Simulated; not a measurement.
## Energy landscape near a HfTaCN structure

These are results of an electronic-structure code, DFT PBE, scalar-relativistic, plane waves, PAW, not measurements.

Cutoff 420 eV; k points 15×15×15 on the computed 4-atom cell (Γ-centred); Gaussian smearing, width 0.10 eV; no spin polarisation.

Reference cell:

```yaml
crystal:
  lattice:
    - [1.59696, 0.92200, 5.23866]
    - [-1.59696, 0.92200, 5.23866]
    - [0.00000, -1.84401, 5.23866]
  atoms:
    - { symbol: Hf, position: [0.25292, 0.25292, 0.25292] }
    - { symbol: Ta, position: [0.74634, 0.74634, 0.74634] }
    - { symbol: C, position: [0.00247, 0.00247, 0.00247] }
    - { symbol: N, position: [0.49826, 0.49826, 0.49826] }
```

Each variant moves atoms of this cell by the vectors given, if any (Å), and then applies a symmetric strain (tensor components, Cartesian axes). The reference cell isn't relaxed at this level. Energies are per atom at zero smearing, counted from the lowest variant. Pressure is positive in compression.

1. strain (xx yy zz yz xz xy, %) -4.34 -4.34 -2.84 0.00 0.00 0.00; moves: Hf1 (0.000, 0.000, -0.080); Ta2 (0.000, 0.000, 0.033); C3 (0.000, 0.000, -0.030); N4 (0.000, 0.000, 0.077)
2. strain (xx yy zz yz xz xy, %) 1.41 1.41 7.41 0.00 0.00 0.00; moves: Hf1 (0.000, 0.000, 0.017); Ta2 (0.000, 0.000, 0.036); C3 (0.000, 0.000, -0.009); N4 (0.000, 0.000, -0.044)
3. strain (xx yy zz yz xz xy, %) 7.14 7.14 -1.86 0.00 0.00 0.00; moves: Hf1 (0.000, 0.000, 0.110); Ta2 (0.000, 0.000, -0.208); C3 (0.000, 0.000, -0.074); N4 (0.000, 0.000, 0.171)

```tsv
result	ΔE (meV/atom)	P (GPa)	largest force (eV/Å)
A	268.0	-15.71	4.23
B	0.0	-22.99	1.15
C	59.9	42.51	1.86
```

Q: Which variant gave which result?

A: A is 3, B is 2, C is 1.

Spin–orbit coupling is left out, which can shift energies with elements as heavy as these.

Run times: 3 timed runs behind this (PBE single point; inputs of 4 atoms) took 46 s of wall time each, on one thread (processor not recorded). The program was a development build.
